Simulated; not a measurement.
Y$_{2}$C:
```
Y2C
1.0
    1.80344     1.04122     6.14138
   -1.80344     1.04122     6.14138
    0.00000    -2.08243     6.14138
Y C
2 1
Direct
  0.73979   0.73979   0.73979
  0.26021   0.26021   0.26021
  0.00000   0.00000   0.00000
```

Relaxed with DFT-PBE with PAW potentials. Indices refer to the conventional cell of R-3m, a = 3.607 Å, b = 3.607 Å, c = 18.424 Å, α = 90.00°, β = 90.00°, γ = 120.00°.

**Question.** Simulate the powder diffraction pattern (Cu Kα, λ = 1.54184 Å; lines above 1 %) up to 2θ = 90°.

**Answer.** Simulated powder pattern, Cu Kα, λ = 1.54184 Å (kinematic, ideal powder, no thermal factors, no anomalous dispersion; the 30 strongest lines at most, above 1 %, up to 2θ = 90°):

```csv
2θ (°),d (Å),I/Imax (%),hkl
14.42,6.141,16,(0003)
29.08,3.071,32,(0006)
30.21,2.958,100,(0 1 -1 2)
34.70,2.585,84,(1 0 -1 4)
37.75,2.383,4.3,(0 1 -1 5)
44.24,2.047,3.3,(0009)
45.04,2.013,9.1,(1 0 -1 7)
49.15,1.854,25,(0 1 -1 8)
50.61,1.803,30,(1 1 -2 0)
52.91,1.730,2.7,(1 1 -2 3)
58.13,1.587,10,(1 0 -1 10)
59.44,1.555,26,(1 1 -2 6)
60.09,1.540,14,(2 0 -2 2)
60.28,1.535,3.1,(0 0 0 12)
62.83,1.479,14,(0 2 -2 4)
62.97,1.476,6.6,(0 1 -1 11)
69.46,1.353,5.2,(1 1 -2 9)
70.05,1.343,2.3,(0 2 -2 7)
73.23,1.293,7.4,(2 0 -2 8)
73.36,1.291,4.3,(1 0 -1 13)
77.75,1.228,1.9,(0 0 0 15)
78.94,1.213,2.5,(0 1 -1 14)
80.65,1.191,4.0,(0 2 -2 10)
82.34,1.171,12,(1 2 -3 2)
82.51,1.169,7.5,(1 1 -2 12)
84.77,1.144,13,(2 1 -3 4)
84.89,1.142,2.9,(2 0 -2 11)
```

The workflow started from a Materials Project entry (that database holds measured and hypothetical structures alike); the Crystallography Open Database files this formula in space group No. 166, but the cells were not matched. Whether it is the stable phase at ambient conditions was not checked. Symmetry was held in the PBE relaxation; whether a distortion lowers the energy is not shown. No spin polarisation was allowed.

Potentials: the later of the program's two PAW sets.
